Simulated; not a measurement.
## Structure search for MnPt2

Method: DFT PBE, scalar-relativistic, plane waves, PAW. Settings: cutoff 420 eV, Γ-centred meshes spaced at most about 0.3 Å⁻¹, and about 0.25 Å⁻¹ or finer for metals (2π included), Gaussian smearing. Spin is collinear in cells that carry moments; the others ran without spin or lost their moments.

Formation energies are uncorrected and refer to the elements' standard structures at the same level.

These are static total energies at zero pressure. The comparison covers the computed candidates alone. Spin–orbit coupling, which can matter for Pt, is left out. A magnetic state wasn't ruled out in cells without spin, among them Pn-3m. Another magnetic order may lie lower.

Invented guesses and database cells were relaxed alike, and ends that match in structure, energy and magnetic state were merged. ΔE counts from the first row. Coordination counts all near atoms (those within 1.25 times the shortest distance at each site; a plus sign parts nearer from farther groups; a slash parts the counts of unlike sites). The ends were matched against large subsets of the Crystallography Open Database and the Materials Project, so a missing match doesn't prove that a structure is unreported.

```tsv
#	reached from	type and space group	atoms	Å³/atom	coordination	ΔE (meV/atom)	gap on mesh (eV)	moments	in databases
1	a Materials Project cell	P-3m1 (No. 164)	3	15.4	Mn 12, Pt 12	0	0.00	parallel, 3.7 μB	Materials Project
2	random cell	P4mm (No. 99)	3	16.5	Mn 9, Pt 1+8/12	224	0.00	parallel, 3.7 μB	no match
3	random cell	I4/mmm (No. 139)	3	20.9	Mn 4, Pt 4	943	0.00	parallel, 3.9 μB	no match
4	random cell	P-6m2 (No. 187)	3	26.3	Mn 2, Pt 3/5	1063	0.00	parallel, 4.2 μB	no match
5	cuprite type (Pn-3m)	cuprite, Pn-3m (No. 224)	6	22.6	Mn 4, Pt 2	2024	0.00	none	no match
```

The lowest: Space group P-3m1 (No. 164), trigonal, a = 2.846 Å, c = 6.570 Å. Mn is surrounded by 6 Pt at 2.65 Å and 6 Mn at 2.85 Å; around Pt lie 3 Mn at 2.65 Å and 9 Pt at 2.85–2.92 Å. Its energy over the elements is −0.18 eV/atom. A negative formation energy is needed for stability but isn't enough: competing phases decide. Materials Project cells can be hypothetical, and an observed structure of this formula, if there is one, may be missing.

```yaml
crystal:
  lattice:
    - [2.84605, 0.00000, 0.00000]
    - [-1.42303, 2.46475, 0.00000]
    - [0.00000, 0.00000, 6.56983]
  atoms:
    - { symbol: Mn, position: [0.00000, 0.00000, 0.00000] }
    - { symbol: Pt, position: [0.33333, 0.66667, 0.68359] }
    - { symbol: Pt, position: [0.66667, 0.33333, 0.31641] }
```

The second: Space group P4mm (No. 99), tetragonal, a = 2.802 Å, c = 6.290 Å. Around Mn lie 1 Pt at 2.45 Å, 4 Pt at 2.65 Å and 4 Mn at 2.80 Å; Pt on its first site is surrounded by 1 Mn at 2.45 Å and 8 Pt at 2.80–2.87 Å; Pt on its second site has 4 Mn at 2.65 Å and 8 Pt at 2.80–2.87 Å. Counting all near atoms, the first has Mn 12, Pt 12 and the second has Mn 9, Pt 1+8/12. Cells relaxed within their symmetry can be saddle points.

```
Mn Pt
1.0
     2.80227    0.00000    0.00000
     0.00000    2.80227    0.00000
     0.00000    0.00000    6.29000
Mn Pt
1 2
Direct
  0.50000 0.50000 0.36430
  0.50000 0.50000 0.75428
  0.00000 0.00000 0.08478
```

Some structure types and database cells were kept out of the candidates from the start, so a known form may be missing.
